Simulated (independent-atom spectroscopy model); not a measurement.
Calculated for a thin film: kinematic factor at the mean atomic weight, Rutherford cross section in the laboratory frame with L'Ecuyer screening, area = atoms × cross section. Energy loss, isotope splitting and nuclear resonances are left out, resolution is ideal, and atoms about as light as the ion give no peak. Conditions: 2 MeV ⁴He ions, scattering angle 160°.

Task: Every element of the compound shows at least one peak. Which elements are present, and in what ratio?

```tsv
energy (keV)	relative intensity
1208	17.6
1415	10.0
1536	100.0
```

In this model the signal per atom, relative to the largest, is 0.302 for the peak at 1208, 0.602 for the peak at 1415, 1.00 for the peak at 1536.

Result: Sc₂Co₁₂P₇. Assignments: 1208 P, 1415 Sc, 1536 Co. Intensity over signal per atom gives P 17.6/0.302 ≈ 58, Sc 10.0/0.602 ≈ 17, Co 100.0/1.00 ≈ 100, in the ratio 7 : 2 : 12.
